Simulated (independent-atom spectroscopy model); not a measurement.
Computed as the mass-weighted sum of elemental attenuation coefficients from the Elam tables. Densities come from database cells, mostly DFT-relaxed, and some compounds are hypothetical. Photon energy 300 keV.

Q: Order these materials by μ/ρ (cm²/g), smallest first.
A. Y₃BBr₃ (4.856 g/cm³)
B. Er₅In₄Pt₂ (10.786 g/cm³)
C. Li₂V₃NiO₈ (4.043 g/cm³)
D. Zr₅Sb₃S (7.502 g/cm³)

A: C (0.1062), A (0.1235), D (0.1463), B (0.2630).
